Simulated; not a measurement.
**PaSi, relaxed from a CsCl-type start to space group P4/mmm (read at 0.02 Å)**

Level of theory: DFT, PBE+U (U_eff = 3 eV on Pa 5f), scalar-relativistic, collinear spin; plane waves to 420 eV with PAW datasets, Γ-centred 8×8×4 mesh, 0.05 eV Gaussian smearing. The datasets are the program's generated set soft_2.

```cif
data_structure
_symmetry_space_group_name_H-M 'P 1'
_symmetry_Int_Tables_number 1
_cell_length_a 3.4041
_cell_length_b 3.4041
_cell_length_c 7.6739
_cell_angle_alpha 90.000
_cell_angle_beta 90.000
_cell_angle_gamma 90.000
_cell_volume 88.92
loop_
_atom_site_label
_atom_site_type_symbol
_atom_site_fract_x
_atom_site_fract_y
_atom_site_fract_z
_atom_site_occupancy
Pa1 Pa 0.00000 0.00000 0.00000 1
Si1 Si 0.50000 0.50000 0.25000 1
Pa2 Pa 0.00000 0.00000 0.50000 1
Si2 Si 0.50000 0.50000 0.75000 1
```

This is a trial structure made by placing the elements on a prototype's sites, so it needn't be the stable form.

Magnetic state: antiferromagnetic, site spin moments Pa 0.78, -0.78 μB.

The cell is relaxed to zero pressure at this level.

Path: Γ–X–M–Γ–Z–R–A–Z | X–R | M–A, with Γ = (0.000, 0.000, 0.000), X = (0.000, 0.500, 0.000), M = (0.500, 0.500, 0.000), Z = (0.000, 0.000, 1.000), R = (0.000, 0.500, 1.000), A = (0.500, 0.500, 1.000) in reciprocal vectors of the calculation's cell.

The run's cell is 2 times the crystal's primitive cell, to hold the magnetic order, so the bands are folded: in its zone Γ = Z, X = R, M = A, which the primitive cell's zone keeps apart.

Task: Is it a metal or an insulator, and if it has a gap, where are the band edges on this path?

Result: A metal: bands cross the Fermi level.

Bands as a text map, energy in eV from the Fermi level (dashes), each leg drawn with the same width, + spin up, o spin down, # both:
```
  2.86 |    # #   ## #   ####  #  #     # #   ## #   ####   #   #   ##  ## 
  2.57 |#### ############## ############ ############## ###################
  2.29 |###################################################################
  2.00 |   ########### #####           ########### #####  #########   ##   
  1.71 |#################  ##########################  ####################
  1.43 |########################  #########################################
  1.14 |#############   ####### ## ##############   ###############  #  #  
  0.86 |### ###  #  #    ## ####  ##### ###  #  #    ## ## ## # ##  # ## # 
  0.57 |## ##  #   # ######### #### ## ##  #   # ##########       ##      #
  0.29 |  ## #    # ## ## #     ##    ## #    # ## ## #      ###           
  0.00 |-##-#-##---##-----#-#--####--##-#-##---##-----#-#-###---###---##---
 -0.29 |## # #   #         #####  #### # #   #         ###                 
 -0.57 | ##   # ##   # #   #         ##   # ##   # #   #    #####    #  #  
 -0.86 |####  ##          # ############  ##          # #####   ###        
 -1.14 |###### # #    #  #####      ###### # #    #  ########   #####    ##
 -1.43 |   #################  ##  ##   #################  ###########    ##
 -1.71 |  #### #   #####        ##    #### #   #####      #  ###  ## #  # #
 -2.00 |#### #####       # #####  ###### #####       # ######   ### #    # 
 -2.29 |##       ##  #       ##    ###       ##  #       #            ##   
 -2.57 |         # #   ## #    #  #          # #   ## #              #  #  
 -2.86 |    ##    #       #     ##      ##    #       #     #   #          
 -3.14 |          # #    ##                   # #    ##               ##   
 -3.43 |    #       #   ##              #       #   ##       # #      ##   
 -3.71 |           #   ##       ##             #   ##                ####  
 -4.00 |   # #          #              # #          #         #            
 -4.29 |          # ## #   #   #  #           # ## #   #            ##  ## 
 -4.57 |  #          ##               #          ##          # #   ##    ##
 -4.86 |      #  #          # #    #      #  #          #                  
        Γ      X      M      Γ      Z      R      A      ZX       RM      A
```

With a Hubbard U or exact exchange the result depends on the state in which the open shell ends, and a lower one can't be excluded. Spin–orbit coupling, which matters for such heavy elements, is left out. Site moments are of spin, integrated over atomic spheres. A U this large suits insulating oxides and halides; in metallic or weakly ionic compounds it tends to overlocalise the f shell and to swell the cell, often by several per cent. Moments, order and f weight that it makes in a metal aren't predictions.

Time and hardware: the run behind this (4 atoms in its input, 2 SCF iterations) needed 1.9 min of wall time on 2 threads (processor not recorded). The program was a development build.
